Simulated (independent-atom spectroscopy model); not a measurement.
X-ray reflectivity of Ga₂O₃ / Rh / HfO₂ / La₂O₃ / SiO₂

Simulated: specular X-ray reflectivity by Parratt recursion with Névot-Croce roughness and Henke factors; no beam divergence or background; θ is the grazing angle of incidence, not 2θ. Photon energy 17479.3 eV; layers from the top.

```
layer  density (g/cm³)  thickness (nm)  roughness of its top (nm)
Ga₂O₃             5.27            1.91                       0.64
   Rh            11.69            25.5                       0.13
 HfO₂             8.86            17.2                       0.37
La₂O₃             5.71            8.57                       0.59
 SiO₂              2.2       substrate                       0.15
```

```
θ (°)  log₁₀ R
 0.06    -0.01
 0.07    -0.01
 0.08    -0.01
 0.09    -0.01
  0.1    -0.02
 0.11    -0.02
 0.12    -0.02
 0.13    -0.02
 0.14    -0.02
 0.15    -0.03
 0.16    -0.03
 0.17    -0.04
 0.18    -0.04
 0.19    -0.05
  0.2    -0.07
 0.21    -0.15
 0.22    -0.64
 0.23    -0.80
 0.24    -0.77
 0.25    -1.38
 0.26    -1.42
 0.27    -1.80
 0.28    -1.42
 0.29    -1.29
  0.3    -1.81
 0.31    -2.84
 0.32    -1.96
 0.33    -2.04
 0.34    -2.20
 0.35    -2.12
 0.36    -2.35
 0.37    -3.16
 0.38    -3.08
 0.39    -2.78
  0.4    -2.63
 0.41    -2.48
 0.42    -2.61
 0.43    -3.31
 0.44    -3.90
 0.45    -3.08
 0.46    -3.24
 0.47    -4.11
 0.48    -3.17
 0.49    -2.85
  0.5    -2.98
 0.51    -3.53
 0.52    -3.68
 0.53    -3.36
 0.54    -3.50
 0.55    -4.09
```

The reflectivity stays below one half from 0.22° on. Away from its ends the grid shows 8 minima deeper than 0.02 in log₁₀ R, and log₁₀ R is -4.1 at 0.55°. Above the critical angle this step would barely resolve the fastest fringes.
